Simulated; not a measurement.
ZnS (rock salt, Fm-3m) at seven volumes, PBE+D3(BJ) in a plane-wave PAW code, scaled uniformly. One row is withheld.

| V (Å³/atom) | P (GPa) |
|---|---|
| 14.506 | 11.15 |
| 14.985 | 6.80 |
| 15.463 | ? |
| 15.941 | 0.00 |
| 16.419 | -2.65 |
| 16.898 | -4.89 |
| 17.376 | -6.79 |

### Question
Fit the shown pressures and predict the withheld one.

### Answer
P = (3/2)B₀(x^(7/2) − x^(5/2))[1 + (3/4)(B′ − 4)(x − 1)] with x = (V₀/V)^(2/3). Least squares on the six rows gives V₀ = 15.941 Å³/atom, B₀ = 95.6 GPa, B′ = 4.50. At V = 15.463, x = 1.0205 and P = 3.12 GPa. The run itself gave 3.12 GPa.

This is a known high-pressure phase of the composition, computed here at zero pressure and temperature. The cell was relaxed with PBE+D3(BJ) under the symmetry of its start; its stability against distortions is not shown here.

Potentials: the earlier of the program's two PAW sets.
